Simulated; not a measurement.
Data:

Relaxed HfSi2 (C49 type, space group Cmcm):

```
HfSi2
1.0
    1.82509    -7.17553     0.00000
    1.82509     7.17553     0.00000
    0.00000     0.00000     3.63517
Si Hf
4 2
Cartesian
  1.82509  -6.38291   2.72638
  1.82509   6.38291   0.90879
  1.82509   3.58973   2.72638
  1.82509  -3.58973   0.90879
  1.82509  -1.50326   2.72638
  1.82509   1.50326   0.90879
```

In each cell atom 6 (Hf, nearest neighbour Si at 2.672 Å; its periodic images, 3.6 Å or more away, move with it) moves by s·(-0.683, -0.266, -0.680) (towards the nearest neighbour), the rest being held.

All values below come from PBEsol (plane waves to 420 eV, PAW, scalar-relativistic). k mesh 11×11×10 (Γ-centred), Fermi-Dirac smearing 0.05 eV. Energies are smeared free energies. Left out: 3 of 11 points, with atoms too close for the PAW data. With partly filled bands, energies and forces of such displacements shift with the k mesh and the smearing. HfSi2 is run without spin polarisation. HfSi2 was relaxed with its symmetry unable to fall. Relaxed HfSi2 has the space group of a phase filed in the COD or a table of measured cells, and wasn't matched to it further. Spin-orbit coupling is left out, though Hf is heavy. The PAW data are the program's earlier set. ΔE is measured from the undisplaced structure.

The scan covers s from -0.640 to 0.480 Å in 8 points.

Q: Is the energy the same for displacements of ±0.480 Å, and if not, which side lies higher?

A: Not even: the positive side lies higher at ±0.480 Å. With its periodic images moving along, the atom's site symmetry in this cell is mm2.

Q: What force acts on the atom along the line at s = -0.640 Å?

A: 10.5 eV/Å.

Q: What is the force constant k = d²E/ds² of this move at s = 0?

A: 13.2 eV/Å².

(A displaced cell: forces are minus the slopes of the energy, force constants its curvatures, and phonons follow from these.)
